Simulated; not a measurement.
# Stress against strain in Sn

```
CELL_PARAMETERS angstrom
-1.59075 1.59075 2.91565
1.59075 -1.59075 2.91565
1.59075 1.59075 -2.91565
ATOMIC_POSITIONS crystal
Sn 0.00000 0.00000 0.00000
```

Conventional cell: a = 3.182 Å, b = 3.182 Å, c = 5.831 Å, α = 90.00°, β = 90.00°, γ = 90.00°. Sn (atom 1) has 4 Sn at 3.18 Å as nearest neighbours.

The cell comes from COD entry 1540069, which wasn't checked; take it as a given geometry.

No spin–orbit coupling, which matters for the heavy atoms here.

These are results of DFT, PBEsol, all-electron LAPW, scalar-relativistic, not measurements.

Sampling and basis: a Γ-centred 15×15×18 k mesh, Fermi–Dirac smearing of 0.08 eV, basis error target 0.25 meV/atom, no spin polarisation; this mesh doesn't keep the crystal's whole symmetry, which leaves small spurious terms.

The strain is applied along the Cartesian axes of the cell as listed (the other components stay zero). Fractional coordinates are held (clamped ions).

σ is the change of stress from the unstrained cell, whose pressure is -4.10 GPa (positive in compression); in σ tension is positive, so slopes are stress–strain coefficients at that pressure. In a metal the k mesh adds noise.

Only quantities that a quadratic follows smoothly over the whole series are listed; rougher ones are left out.

```csv
εzz,σzz (GPa),σxx (GPa)
-0.0200,-0.45,-0.60
-0.0100,-0.20,-0.29
0.0000,0.00,0.00
0.0200,0.42,0.50
```

Fit the series and read off the stiffness at zero strain.

Least-squares fits y = p0 + p1 x + p2 x² to the rows give σzz (GPa): p1 = 21.6, p2 = -57; σxx (GPa): p1 = 27.5, p2 = -120. So C33 = 22 GPa and C13 = 28 GPa, for these axes.

One run, at εzz = 0.0100, is withheld. Predict its row.

The fits give 0.22, 0.26; the run gave 0.20, 0.26.

Time and hardware: 5 timed runs behind this took 90 s to 1.7 min of wall time each (median 91 s), on one thread of Arm Neoverse V1. Launch command: `dft run input.yaml --threads 1 --pin off --max-ram 3072MiB --backend cpu --events-out ev --progress --plain --runs-dir out`. The hosts were shared, so the times are rough. The program was a development build.
